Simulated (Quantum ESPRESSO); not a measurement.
Electric field gradients in AlBO$_{3}$ (changed cell)

```xyz
10
Lattice="2.2753 1.3136 4.5416 -2.2753 1.3136 4.5416 0.0000 -2.6273 4.5416" Properties=species:S:1:pos:R:3 pbc="T T T"
Al     0.0000     0.0000     6.8124
Al     0.0000     0.0000     0.0000
B      0.0000     0.0000    10.2186
B      0.0000     0.0000     3.4062
O      0.6951     1.4233     5.6770
O     -0.6951    -1.4233     7.9478
O     -1.5802    -0.1097     5.6770
O      1.5802     0.1097     7.9478
O      0.8851    -1.3136     5.6770
O     -0.8851     1.3136     7.9478
```
The cell was made here from a computed Materials Project entry: strained by -2 % along the unique axis and by +1 % across it, atoms relaxed (PBE without dispersion, pw.x of a modified build of Quantum ESPRESSO, symmetry kept). The parent is AlBO3 in R-3c; whether this form has been observed was not checked. Stability against distortions was not tested.

Computed: field gradients by the PAW reconstruction of the field gradient on a scalar-relativistic PBE ground state (Quantum ESPRESSO, JTH datasets), 22.5 Ha, k-mesh 6×6×6 through Γ.

```csv
site,site symmetry,Vzz (10²¹ V/m²),η_Q,∣C_Q∣ (MHz)
"Al (atoms 1, 2)",-3,-0.21,0.00,0.76 (²⁷Al)
"B (atoms 3, 4)",32,3.43,0.00,3.37 (¹¹B)
"O (atoms 5, 6, 7, 8, 9, 10)",2,-8.18,0.48,5.06 (¹⁷O)
```

Quadrupole moments taken as inputs (sizes, barn, from the tables of PySCF and pymatgen): ²⁷Al 0.1466, ¹¹B 0.0406, ¹⁷O 0.0256.

Principal values are ordered |Vxx| ≤ |Vyy| ≤ |Vzz|, η = (Vxx − Vyy)/Vzz, and C_Q = eQVzz/h is given by its size. Cores are frozen. Against all-electron runs on small test molecules, this scheme's |Vzz| missed by −7 % on Al, +19 % on B, −2 to +6 % on O. Static lattice: thermal averaging is not included.
